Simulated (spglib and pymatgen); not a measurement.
Simulated powder pattern, Cu Kα1, λ = 1.54056 Å (kinematic, ideal powder, no thermal factors, no anomalous dispersion; the 14 strongest lines at most, above 1 %, up to 2θ = 90°):

```csv
2θ (°),I/Imax (%)
25.28,100
36.72,6.1
37.38,21
38.48,7.2
48.07,29
53.40,20
55.08,19
61.98,3.0
62.43,15
68.16,7.0
70.34,7.4
74.67,12
76.07,3.1
82.47,5.9
```

Q: Pick the candidate that matches the pattern.
A. TiO2, P2₁/c (No. 14), a = 4.8127 Å, b = 4.8719 Å, c = 5.0410 Å, α = γ = 90.00°, β = 99.86°
B. TiO2, I4₁/amd, origin choice 1 (No. 141), a = b = 3.7825 Å, c = 9.6150 Å, α = β = γ = 90.00°
C. TiO2, P4₂/mnm (No. 136), a = b = 4.5998 Å, c = 2.9592 Å, α = β = γ = 90.00°
D. TiO2, Pbcn (No. 60), a = 4.5454 Å, b = 5.5196 Å, c = 4.9092 Å, α = β = γ = 90.00°

A: B, TiO2, I4₁/amd, origin choice 1 (No. 141), a = b = 3.7825 Å, c = 9.6150 Å, α = β = γ = 90.00°

Other candidates: TiO2, DFT-relaxed, Materials Project mp-2657; TiO2, DFT-relaxed, Materials Project mp-1439; TiO2, DFT-relaxed, Materials Project mp-430.

Structure: Materials Project mp-390, relaxed with DFT. Worked out with spglib and pymatgen to 0.01 Å.
